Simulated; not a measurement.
Input and command of a calculation (plane waves; scalar-relativistic PAW potentials unless the input names others):

```yaml
crystal:
  lattice:
    - [-1.9917462215, 3.4498056515, -6.7293418095]
    - [-1.9917462215, 3.4498056515, 6.7293418095]
    - [7.9669848861, 0.0, 0.0]
  atoms:
    - { symbol: Ca, position: [0.0008547596, 0.0043802674, 0.005235027] }
    - { symbol: Ca, position: [0.4944600799, 0.5060934496, 0.0005535295] }
    - { symbol: Ca, position: [-0.00136217, 0.0055283198, 0.4970724116] }
    - { symbol: Ca, position: [0.4915440919, 0.4984345817, 0.4970724116] }
    - { symbol: Zn, position: [0.5416331685, 0.1630666095, 0.1748969275] }
    - { symbol: Zn, position: [0.0132763219, 0.6357246749, 0.6490009968] }
    - { symbol: Zn, position: [0.5156725833, 0.1526982264, 0.6683708097] }
    - { symbol: Zn, position: [1.0118303179, 0.633263759, 0.1748969275] }
    - { symbol: Zn, position: [0.482910452, 0.8388512464, 0.3217616984] }
    - { symbol: Zn, position: [0.9984884624, 0.3572001985, 0.8388636526] }
    - { symbol: Zn, position: [0.4816634541, 0.8403751901, 0.8388636526] }
    - { symbol: P, position: [0.1965656016, 0.4600672337, 0.1698084434] }
    - { symbol: P, position: [0.7097412097, 0.9732428418, 0.1698084434] }
    - { symbol: P, position: [0.1979739421, 0.4610097146, 0.6589836568] }
    - { symbol: P, position: [0.7001065594, 0.9673430066, 0.667449566] }
    - { symbol: P, position: [0.7862288808, 0.5477729161, 0.3340017969] }
    - { symbol: P, position: [0.2989230257, 0.031868651, 0.3307916767] }
    - { symbol: P, position: [0.800520704, 0.5389762309, 0.8346175194] }
    - { symbol: P, position: [0.2956412885, 0.0340968154, 0.8346175194] }
total_charge: -2
basis:
  ecutwfc: 420
  ecutrho_ratio: 2
kpoints:
  mp_grid: { grid: [4, 4, 4] }
hamiltonian:
  xc: pbesol
scf:
  occupations: { method: gaussian, width: 0.05 }
  max_iter: 60
output:
  forces: true
  eigenvalues: true
  stress: true
```

```bash
dft run input.yaml --threads 4 --pin off --max-ram 9216MiB --backend cpu --events-out ev --progress --plain --runs-dir out
```

Abridged log:
```
Basis set: ecut = 420 eV, 7141 PW (Γ), exchange–correlation on 96×96×96 points (8 copies of the dense FFT grid, shifted against one another)
Bands: 102, of which v1, the nominal top of the filled ones, is band 83 counted from 1 (82 counted from 0)
Symmetry: 2 space group operations
k-points: 24 of 64 (time reversal used)
SCF iter   1: F=—  HF=-36061.138019 eV  |F-HF|=—  |Δ(HF+E_count)|=         —  Δρ=5.84e-2  dr2=1.00e1  ethr=1.77e-3  ⟨swp⟩=12.6  Hψ=14418  notcnv=0  defer=36
SCF iter   2: F=—  HF=-36058.948985 eV  |F-HF|=—  |Δ(HF+E_count)|=    2.19e0  Δρ=1.44e-2  dr2=4.22e-1  ethr=1.77e-3  ⟨swp⟩=3.0  Hψ=4657  notcnv=0  defer=308
SCF iter   3: F=—  HF=-36058.318124 eV  |F-HF|=—  |Δ(HF+E_count)|=   6.31e-1  Δρ=7.29e-3  dr2=3.00e-1  ethr=2.54e-4  ⟨swp⟩=3.0  Hψ=4556  notcnv=0  defer=164
automatic band count: iteration 3 solves 96 bands in place of 102: the levels show a gap, and the empty bands left out lie too high to hold charge; the band table lists the bands solved (type scf.n_extra_bands for more)
SCF iter   4: F=—  HF=-36058.248518 eV  |F-HF|=—  |Δ(HF+E_count)|=   6.96e-2  Δρ=2.02e-3  dr2=2.46e-2  ethr=1.81e-4  ⟨swp⟩=2.0  Hψ=3704  notcnv=0  defer=164
SCF iter   5: F=—  HF=-36058.265490 eV  |F-HF|=—  |Δ(HF+E_count)|=   1.70e-2  Δρ=1.05e-3  dr2=2.93e-3  ethr=1.48e-5  ⟨swp⟩=2.0  Hψ=4562  notcnv=0  defer=164
SCF iter   6: F=—  HF=-36058.265244 eV  |F-HF|=—  |Δ(HF+E_count)|=   2.46e-4  Δρ=3.51e-4  dr2=3.47e-4  ethr=1.77e-6  ⟨swp⟩=2.0  Hψ=3643  notcnv=0  defer=164
SCF iter   7: F=—  HF=-36058.265132 eV  |F-HF|=—  |Δ(HF+E_count)|=   1.12e-4  Δρ=1.98e-4  dr2=1.15e-4  ethr=2.09e-7  ⟨swp⟩=2.0  Hψ=3703  notcnv=0  defer=164
SCF iter   8: F=—  HF=-36058.265120 eV  |F-HF|=—  |Δ(HF+E_count)|=   1.18e-5  Δρ=7.20e-5  dr2=1.82e-5  ethr=6.94e-8  ⟨swp⟩=2.0  Hψ=3563  notcnv=0  defer=164
SCF iter   9: F=—  HF=-36058.265048 eV  |F-HF|=—  |Δ(HF+E_count)|=   7.19e-5  Δρ=9.92e-6  dr2=6.56e-7  ethr=1.10e-8  ⟨swp⟩=2.0  Hψ=3571  notcnv=0  defer=164
SCF iter  10: F=-36058.265048 eV  HF=-36058.265048 eV  |F-HF|=1.15e-7  |Δ(HF+E_count)|=   1.20e-7  Δρ=5.41e-6  dr2=8.58e-8  ethr=6.02e-11  ⟨swp⟩=14.4  Hψ=11429  notcnv=0
SCF 1 converged in 10 iterations: F = -36058.265048 eV  dr2 = 8.58e-8
SCF converged after 10 iterations
Free energy (F): -36058.265048 eV
Harris-Foulkes:  -36058.265048 eV  (|F-HF|=1.15e-7)
Internal energy: -36058.265048 eV  (E = F + TS)
E sigma→0 (E₀):  -36058.265048 eV
Fermi energy:    8.625737 eV
--- Forces (eV/Å), atoms counted from 1 ---
  atom   1  Ca    -0.00264250    -0.00152565    -0.00617407
  atom   2  Ca     0.00407951     0.00235531     0.00238218
  atom   3  Ca    -0.00016225    -0.00605649    -0.00009008
  atom   4  Ca    -0.00532620     0.00288773    -0.00009008
  atom   5  Zn     0.00518954    -0.00255174    -0.00457700
  atom   6  Zn     0.00101832     0.00058792     0.00370390
  atom   7  Zn    -0.00483241    -0.00279000    -0.00118119
  atom   8  Zn     0.00038490     0.00577014    -0.00457700
  atom   9  Zn    -0.00088923    -0.00051339    -0.00035279
  atom  10  Zn     0.00221004    -0.00400625    -0.00020957
  atom  11  Zn    -0.00236450     0.00391708    -0.00020957
  atom  12  P      0.00317175    -0.00052137     0.00205425
  atom  13  P      0.00113436     0.00300750     0.00205425
  atom  14  P      0.00095431     0.00055097     0.00880640
  atom  15  P     -0.00242514    -0.00140015    -0.00440505
  atom  16  P     -0.00119043    -0.00068729     0.00546691
  atom  17  P      0.00321726     0.00185749    -0.00137307
  atom  18  P      0.00112131    -0.00370632    -0.00055227
  atom  19  P     -0.00264912     0.00282424    -0.00055227
--- Stress (GPa, compression-positive) ---
       -2.633908       0.028586       0.006072
        0.028586      -2.666916       0.003506
        0.006072       0.003506      -3.877461
  P = ⅓ Tr σ = -3.0594 GPa (-30.594 kbar)
```

Task: Find the fault.

Result: The fault is a density cutoff too low for products of the waves, which reach up to 4 times the waves' cutoff (basis.ecutrho_ratio: not typed → 2, the first being the value of the sound run). Setting it back cures it. The log, from which this was withheld above, says: «Warning: basis.ecutrho_ratio = 2 (ecutrho = 840 eV) is below the records' recommended 1680 eV» «settings of this run that can trade accuracy for cost: basis.ecutrho_ratio < 4. Do not mix this run's numbers with those of runs without the same settings; the input reference describes each key» The run converged all the same, with an energy at zero smearing 4.74 meV/atom below the reference's, pressure -3.06 GPa (with the neutralising background of the charged cell), largest force 0.009 eV/Å, gap on the mesh 0.61 eV, so convergence alone doesn't show that an input is right. A reference run on usual settings, whose relaxation ended at this geometry, converged, and the end of its own relaxation has pressure -3.30 GPa (with the neutralising background of the charged cell), largest force 0.009 eV/Å, gap on the mesh 0.61 eV (its cell was held, or driven to that pressure on purpose).

Time: 40 s on 4 threads of Arm Neoverse V1, on a shared host, peak memory 1.4 GiB.